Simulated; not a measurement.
Ti2Cu (MoSi2 or CaC2 type, I4/mmm) under volume change, r²SCAN in a plane-wave PAW code, shape and atoms relaxed at each volume.

```csv
V (Å³/atom),E − E(relaxed) (meV/atom),P (GPa)
13.835,60.4,15.29
14.291,25.5,9.41
14.747,6.0,4.35
15.203,0.0,0.00
15.659,5.5,-3.74
16.115,20.8,-6.95
16.571,44.6,-9.70
```

### Question
What does a third-order Birch–Murnaghan fit give for V₀, B₀ and B′?

### Answer
V₀ = 15.20 Å³/atom, B₀ = 134 GPa, B′ = 4.0.

The workflow started from a Materials Project entry (that database holds measured and hypothetical structures alike); the Crystallography Open Database copy checked does not list it. Whether it is the stable phase at ambient conditions was not checked. Symmetry was held in the r²SCAN relaxation; whether a distortion lowers the energy is not shown. No spin polarisation was allowed.

Potentials: the later of the program's two PAW sets.
